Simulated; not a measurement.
NaCuO₂:
```xyz
4
Lattice="3.2428 1.3681 0.0000 -3.2428 1.3681 0.0000 -3.0944 0.0000 5.2081" Properties=species:S:1:pos:R:3 pbc="T T T"
Na    -1.5472     0.0000     2.6041
Cu     0.0000     0.0000     0.0000
O     -0.2240     1.3681     1.1916
O     -2.8704     1.3681     4.0165
```

Relaxed with PBEsol. Independent-particle spectrum: no excitons, no local fields, no scissors shift; 0.1 eV broadening; ε₁ of the summed bands alone.

Q: Tabulate the dielectric function from the unnamed program at the PBEsol level (PAW).

A: 

```
E (eV)  ε₁ xx  ε₂ xx  ε₁ yy  ε₂ yy  ε₁ zz  ε₂ zz
------  -----  -----  -----  -----  -----  -----
0.0      3.20   0.00   9.66   0.00   6.93   0.00
0.4      3.24   0.00   9.86   0.00   7.08   0.00
0.8      3.48   0.02  10.61   0.01   7.79   0.02
1.2      3.21   0.56  11.87   0.78   8.75   1.27
1.6      2.93   0.58  13.33   1.68   8.69   2.43
2.0      2.84   0.29  17.21   2.91   8.24   6.49
2.4      2.98   0.23  30.05  16.59   4.23   5.80
2.8      3.00   0.31  -4.81  31.66   3.80   4.03
3.2      3.08   0.23  -9.90  10.20   5.71   4.17
3.6      2.91   0.26  -5.92   4.88  -2.04   5.69
4.0      3.25   0.05  -3.58   2.44   2.84   0.37
4.4      3.56   0.21  -1.51   1.54   7.24   4.31
4.8      3.62   0.42  -0.97   1.43   2.34  11.07
5.2      3.83   0.26   0.72   0.94  -1.29   5.76
5.6      4.55   0.20   1.85   1.22  -0.53   3.65
6.0      5.03   1.36   2.29   2.72   0.21   2.57
6.4      5.26   2.02   1.48   2.59   0.20   2.85
6.8      6.18   3.96   2.72   3.13   0.33   2.85
7.2      2.24   5.40  -0.10   3.90  -0.17   1.92
7.6      1.85   4.12  -0.24   3.25   0.15   1.43
8.0      2.17   3.23  -0.93   1.30   0.39   1.17
8.4      1.28   5.82   0.56   1.46   0.81   1.04
8.8     -0.65   2.39   0.20   1.01   1.01   0.82
9.2      0.35   1.53   0.65   0.77   1.72   1.04
9.6      0.82   1.36   1.24   0.75   1.45   1.50
10.0     1.09   1.42   1.33   1.06   1.31   1.59
10.4     1.39   1.47   1.50   1.09   1.29   1.75
10.8     1.50   1.96   1.98   1.46   0.81   1.47
11.2     0.57   2.01   1.28   2.27   0.95   1.15
11.6     0.73   1.44   0.85   1.83   1.21   1.11
12.0     0.81   1.35   1.02   1.62   1.43   1.10
```

Q: From ε at 2.3 eV (xx: 2.95 + 0.23i), find n, k, the normal reflectivity and the absorption coefficient.

A: n = 1.72, k = 0.067, R = 7 %, α = 2kE/ħc = 16000 cm⁻¹.

With all bands, ε∞ without local fields is 3.41 (xx), 9.86 (yy), 7.13 (zz). DFPT, with local fields, gives 3.11 (xx), 9.10 (yy), 4.73 (zz).

Space group C2/m. The first step of the workflow began from a Materials Project structure, measured or hypothetical; the Crystallography Open Database files this formula in space group No. 12, but the cells were not matched. Whether it is the stable phase at ambient conditions was not checked. The cell was relaxed with PBEsol under the symmetry of its start; whether a distortion lowers the energy is not shown. No spin polarisation was allowed. No Hubbard U is applied.

Potentials: the later of the program's two PAW sets.
